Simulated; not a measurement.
# Is this Ti4O3 stable against decomposition?

Method: DFT PBE, scalar-relativistic, plane waves, PAW. Settings: cutoff 420 eV, Γ-centred meshes spaced at most about 0.3 Å⁻¹, and about 0.25 Å⁻¹ or finer for metals (2π included), Gaussian smearing. No spin polarisation.

Energies over the elements count from the elements' standard structures at the same level (O₂ as a molecule), with no fitted energy shifts.

Temperature and zero-point effects are left out. In such compounds of Ti a zero gap at this level may well be an artefact, since no Hubbard U is applied.

The competitors are the elements and 17 reference phases of this chemical system (from databases or known types, among them Ti10O13, Ti2O, Ti2O3, Ti3O, Ti3O2, Ti3O4, Ti3O5, Ti4O3), relaxed at the same level; some compounds that the Crystallography Open Database lists (Ti9O17) aren't among them, so the margin is a lower bound.

The candidate was reached from: random cell.

Space group P4mm (No. 99). a = 3.975 Å, b = 3.975 Å, c = 7.181 Å, α = 90.00°, β = 90.00°, γ = 90.00°
```tsv
atom	site	symmetry	x	y	z
Ti	2c	2mm.	0.5000	0.0000	0.7334
Ti	2c	2mm.	0.5000	0.0000	0.2339
O	2c	2mm.	0.5000	0.0000	0.4852
O	1a	4mm	0.0000	0.0000	0.1861
```

Question: Where does it stand against these competitors?

Answer: Not stable. Its formation energy is -1.357 eV/atom. The lowest competing mixture at this composition is this:

```tsv
phase	space group	source	share of atoms	ΔE_f (eV/atom)
Ti2O	P-3m1 (No. 164)	COD	0.4286	-1.801
TiO	P-62m (No. 189)	Materials Project	0.5714	-2.559
```

The mixture lies at -2.234 eV/atom, and the candidate lies at least 0.88 eV/atom above it. The candidate matches no cell in the subsets of the Crystallography Open Database and the Materials Project at hand. A phase this far over the hull is unlikely to be made.
